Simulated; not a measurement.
Formation energies at 0 K from plane-wave PAW PBE, against the elements in the same set-up, with no fitted corrections:

```tsv
phase	ΔH_f (eV/atom)
GePt, Pnma (Ge on 4c, Pt on 4c)	-0.469
Ge2Pt3, Pnma (Pearson symbol oP40)	-0.428
Ge2Pt, Pnnm (Ge on 4g, Pt on 2a)	-0.342
Ge3Pt2, Pnma (Pearson symbol oP20)	-0.414
```

Is GePt3, Fm-3m (Ge on 4a, Pt on 4b, Pt on 8c) stable against these phases and the elements? Estimate its formation energy too.

Its ΔH_f is -0.087 eV/atom. The lowest competing mixture is 0.62 Ge2Pt3 + 0.38 Pt (fractions of atoms) at -0.268 eV/atom, so it lies 181 meV/atom above it and would decompose. The full set behind this holds at least three quarters of the ordered compounds of these elements in the selection from the Crystallography Open Database that was checked; others could change the result.

Constructed cells (a structure type filled with these elements, in neither database checked): GePt3, Fm-3m (Ge on 4a, Pt on 4b, Pt on 8c). Standing as an ambient phase not checked: Ge2Pt3, Pnma (Pearson symbol oP40); Ge2Pt, Pnnm (Ge on 4g, Pt on 2a); Ge3Pt2, Pnma (Pearson symbol oP20). All cells were relaxed under the symmetry of their starts (and spin orders); stability against distortions was not tested throughout. Rows with no word on spin ran without spin polarisation. Scalar-relativistic: spin–orbit coupling is off unless named, which matters more the heavier the elements.

Potentials: the later of the program's two PAW sets.

Formation energies count from the lowest solids of the elements computed at the same level, not from gases.
